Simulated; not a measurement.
**BaHCl: vacancy hop by nudged elastic band**

The input file (plane waves):

```yaml
crystal:
  lattice:
    - [8.76986, 0.0, 0.0]
    - [0.0, 8.76986, 0.0]
    - [0.0, 0.0, 7.164306]
  atoms:
    - { symbol: Ba, position: [-0.0030674, 0.24958184, 0.21781132] }
    - { symbol: Ba, position: [0.24785946, 0.00068545, 0.78271848] }
    - { symbol: H, position: [-0.00031001, -0.00092908, 0.00211275] }
    - { symbol: H, position: [0.25031883, 0.25271798, 0.00136626] }
    - { symbol: Cl, position: [0.00152045, 0.2468195, 0.65118002] }
    - { symbol: Cl, position: [0.25227294, 0.00319982, 0.34878286] }
    - { symbol: Ba, position: [-0.00158968, 0.75036801, 0.21532216] }
    - { symbol: Ba, position: [0.24546554, 0.49938795, 0.78502807] }
    - { symbol: H, position: [-0.00336652, 0.49792105, -0.00324711] }
    - { symbol: H, position: [0.24823721, 0.75208745, 0.00141109] }
    - { symbol: Cl, position: [0.00036894, 0.74882823, 0.65443502] }
    - { symbol: Cl, position: [0.2473237, 0.50382669, 0.34686658] }
    - { symbol: Ba, position: [0.5002471, 0.24861834, 0.21766653] }
    - { symbol: Ba, position: [0.75364511, 0.0013653, 0.78235617] }
    - { symbol: H, position: [0.4969056, -0.00018018, 0.00241724] }
    - { symbol: H, position: [0.75123327, 0.25007802, -0.0041151] }
    - { symbol: Cl, position: [0.49996056, 0.24918256, 0.64484582] }
    - { symbol: Cl, position: [0.74985033, -0.00125183, 0.34571635] }
    - { symbol: Ba, position: [0.49813264, 0.74832567, 0.21386894] }
    - { symbol: Ba, position: [0.74654252, 0.50002332, 0.78756247] }
    - { symbol: H, position: [0.497542, 0.49857602, 0.00011803] }
    - { symbol: H, position: [0.75024008, 0.75016068, -0.00572107] }
    - { symbol: Cl, position: [0.74929618, 0.50572681, 0.35240956] }
kpoints:
  mp_grid: { grid: [2, 2, 2] }
magnetization:
  spin_polarized: false
scf:
  occupations: { method: fermi_dirac, width: 0.05 }
hamiltonian:
  pseudopotentials: { kind: paw }
  xc: pbe
basis:
  ecutwfc: 420
neb:
  images: 3
  relax_end_points: true
  climbing: true
  f_tol: 0.05
  max_iterations: 40
  order_check: false
  final_atoms:
    - { symbol: Ba, position: [-0.0030674, 0.24958184, 0.21781132] }
    - { symbol: Ba, position: [0.24785946, 0.00068545, 0.78271848] }
    - { symbol: H, position: [-0.00031001, -0.00092908, 0.00211275] }
    - { symbol: H, position: [0.25031883, 0.25271798, 0.00136626] }
    - { symbol: Cl, position: [0.00152045, 0.2468195, 0.65118002] }
    - { symbol: Cl, position: [0.25227294, 0.00319982, 0.34878286] }
    - { symbol: Ba, position: [-0.00158968, 0.75036801, 0.21532216] }
    - { symbol: Ba, position: [0.24546554, 0.49938795, 0.78502807] }
    - { symbol: H, position: [-0.00336652, 0.49792105, -0.00324711] }
    - { symbol: H, position: [0.24823721, 0.75208745, 0.00141109] }
    - { symbol: Cl, position: [0.00036894, 0.74882823, 0.65443502] }
    - { symbol: Cl, position: [0.2473237, 0.50382669, 0.34686658] }
    - { symbol: Ba, position: [0.5002471, 0.24861834, 0.21766653] }
    - { symbol: Ba, position: [0.75364511, 0.0013653, 0.78235617] }
    - { symbol: H, position: [0.4969056, -0.00018018, 0.00241724] }
    - { symbol: H, position: [0.75123327, 0.25007802, -0.0041151] }
    - { symbol: Cl, position: [0.49967045, -0.24910603, 0.65004423] }
    - { symbol: Cl, position: [0.74985033, -0.00125183, 0.34571635] }
    - { symbol: Ba, position: [0.49813264, 0.74832567, 0.21386894] }
    - { symbol: Ba, position: [0.74654252, 0.50002332, 0.78756247] }
    - { symbol: H, position: [0.497542, 0.49857602, 0.00011803] }
    - { symbol: H, position: [0.75024008, 0.75016068, -0.00572107] }
    - { symbol: Cl, position: [0.74929618, 0.50572681, 0.35240956] }
```

Launch command:

```bash
dft run input.yaml --threads 4 --pin off --max-ram 8192MiB --backend cpu --events-out ev --progress --plain --runs-dir out
```

Origin of the cell: a database entry, scaled a little.

The cell is 2×2×1 cells of BaHCl with one Cl taken out; atom 17 (Cl) hops into the empty site, 4.37 Å away before the end points are relaxed. All atoms were shaken by about 0.02 Å first.

Output (shortened):

```
SCF iter   1: F=—  HF=-55313.740349 eV  Δρ=2.41e-3  dr2=1.90e-1  defer=4
SCF iter   2: F=—  HF=-55313.713114 eV  Δρ=1.63e-3  dr2=7.27e-2  defer=89
SCF iter   3: F=—  HF=-55313.697475 eV  Δρ=4.09e-4  dr2=2.30e-3  defer=89
SCF iter   4: F=—  HF=-55313.697531 eV  Δρ=1.10e-4  dr2=1.13e-4  defer=100
SCF iter   5: F=—  HF=-55313.697559 eV  Δρ=2.88e-5  dr2=5.90e-6  defer=100
SCF iter   6: F=—  HF=-55313.697577 eV  Δρ=7.41e-6  dr2=4.26e-7  defer=117
SCF iter   7: F=-55313.697577 eV  HF=-55313.697577 eV  Δρ=1.85e-6  dr2=2.89e-8
NEB iter   1: max|band force component| = 4.495e0 eV/Å  barrier→ = 3.9330 eV  barrier← = 3.9330 eV  Δτ_max = 0.1996 Å  (47 SCF iters)
NEB iter   2: max|band force component| = 1.809e0 eV/Å  barrier→ = 2.4167 eV  barrier← = 2.4167 eV  Δτ_max = 0.2000 Å  (26 SCF iters)
NEB iter   3: max|band force component| = 9.848e-1 eV/Å  barrier→ = 1.9163 eV  barrier← = 1.9163 eV  Δτ_max = 0.1637 Å  (24 SCF iters)
NEB iter   4: max|band force component| = 4.703e-1 eV/Å  barrier→ = 1.7384 eV  barrier← = 1.7384 eV  CI = image 2  Δτ_max = 0.1211 Å  (19 SCF iters)
NEB iter   5: max|band force component| = 9.936e-2 eV/Å  barrier→ = 1.6713 eV  barrier← = 1.6714 eV  CI = image 2  Δτ_max = 0.0247 Å  (21 SCF iters)
NEB iter   6: max|band force component| = 5.217e-2 eV/Å  barrier→ = 1.6648 eV  barrier← = 1.6648 eV  CI = image 2  Δτ_max = 0.0623 Å  (18 SCF iters)
NEB iter   7: max|band force component| = 7.261e-2 eV/Å  barrier→ = 1.6594 eV  barrier← = 1.6594 eV  CI = image 2  Δτ_max = 0.0250 Å  (21 SCF iters)
NEB iter   8: max|band force component| = 1.073e-1 eV/Å  barrier→ = 1.6582 eV  barrier← = 1.6582 eV  CI = image 2  Δτ_max = 0.0125 Å  (19 SCF iters)
NEB iter   9: max|band force component| = 1.711e-2 eV/Å  barrier→ = 1.6559 eV  barrier← = 1.6559 eV  CI = image 2  Δτ_max = 0.0000 Å  (17 SCF iters)
--- NEB band (5 images, 9 band iterations, 212 SCF iterations, 42 more in tests of the images' electronic states and relaxations of end points) ---
  forward barrier  = 1.655938 eV
  backward barrier = 1.655947 eV
  lagrangian_above_aufbau_ev (what the smearing adds, to first order; not taken off the barriers): saddle image -0.027757 eV, end points -0.005434 and -0.005425 eV
  climbing image's point = of an order that was not read
  energies are F+E_penalty+E_count in eV, relative to image 0
  image     s (Å)  Δ vs image 0  max|band force component| (eV/Å)
      0    0.0000      0.000000                                 —
      1    1.1993      0.806283                          1.711e-2
  *   2    2.3985      1.655938                          1.532e-2
      3    3.5980      0.805879                          1.704e-2
      4    4.7974     -0.000008                                 —
```

The converged band:

| image | path over all atoms (Å) | ΔF (eV) | Cl x | y | z (Å) |
| --- | --- | --- | --- | --- | --- |
| 0 | 0.00 | 0.000 | 4.38 | 2.19 | 4.70 |
| 1 | 1.20 | 0.806 | 4.38 | 1.15 | 4.32 |
| 2 | 2.40 | 1.656 | 4.38 | 0.00 | 4.03 |
| 3 | 3.60 | 0.806 | 4.38 | -1.14 | 4.32 |
| 4 | 4.80 | 0.000 | 4.38 | -2.19 | 4.70 |

Highest image (2), forces in eV/Å:

```xyz
23
Lattice="8.770 0.000 0.000 0.000 8.770 0.000 0.000 0.000 7.164" Properties=species:S:1:pos:R:3:forces:R:3 pbc="T T T" image=2
Ba   -0.008    2.227    1.512    0.000   -0.004   -0.004
Ba    2.107    0.002    5.885   -0.015    0.000    0.006
H    -0.008    0.002    0.031    0.000    0.000    0.004
H     2.242    2.267    0.019   -0.007   -0.004   -0.004
Cl   -0.008    2.202    4.724    0.000   -0.003   -0.001
Cl    1.941    0.002    2.175    0.004    0.000    0.003
Ba   -0.008    6.548    1.512    0.000    0.004   -0.004
Ba    2.141    4.387    5.760    0.009    0.000    0.000
H    -0.008    4.387    0.045    0.000    0.000    0.006
H     2.242    6.508    0.019   -0.007    0.004   -0.004
Cl   -0.008    6.573    4.724    0.000    0.003   -0.001
Cl    2.311    4.387    2.602   -0.002    0.000    0.001
Ba    4.377    2.148    1.567    0.000    0.004   -0.003
Ba    6.646    0.002    5.885    0.015    0.000    0.006
H     4.377    0.002    0.050    0.000    0.000    0.015
H     6.512    2.267    0.019    0.007   -0.004   -0.004
Cl    4.377    0.002    4.033    0.000    0.000   -0.002
Cl    6.813    0.002    2.175   -0.004    0.000    0.003
Ba    4.377    6.626    1.567    0.000   -0.004   -0.003
Ba    6.613    4.387    5.760   -0.009    0.000    0.000
H     4.377    4.387   -0.075    0.000    0.000   -0.015
H     6.512    6.508    0.019    0.007    0.004   -0.004
Cl    6.442    4.387    2.602    0.002    0.000    0.001
```

Barrier of this path: 1.66 eV forwards, 1.66 eV backwards, after 9 band iterations.

Caveats: no moments, though an odd count or open d shells may carry them; the k mesh is coarse if the cell is a metal; a small cell with a neutral vacancy and no spin, whose shape can make like sites unlike; the cell is held at a rescaled volume, and strain moves barriers; the hop was drawn among near neighbours and need not be the easiest path; few images and a loose tolerance, and neither the top nor the ends were tested for their order.

The run took 2.7 min on 4 threads of Intel(R) Xeon(R) 6975P-C (Granite Rapids) (shared host), peak memory 2.4 GiB, from the program's own first density.
